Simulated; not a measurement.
In the unnamed program at the PBE level (PAW), Ca$_{3}$SnO in the anti-perovskite structure (Pm-3m) relaxes to a = 4.844 Å. Sn has 12 nearest neighbours from 3.43 Å (cuboctahedral); O has 6 nearest neighbours from 2.42 Å (octahedral). Its formation energy from the elements is -1.62 eV/atom, with no fitted shifts.

Electronic character: no gap, with almost no states at the Fermi level (zero-gap or semimetallic).

The bulk modulus is 54.7 GPa.

The workflow started from an entry of the Crystallography Open Database (COD). Whether it is the stable phase at ambient conditions was not checked. The PBE relaxation kept the symmetry of its start; its stability against distortions is not shown here. The references are the lowest solids computed at this level, not always the standard phases (solids in place of the gases). Spin–orbit coupling is left out wherever it is not named.

Potentials: the later of the program's two PAW sets.
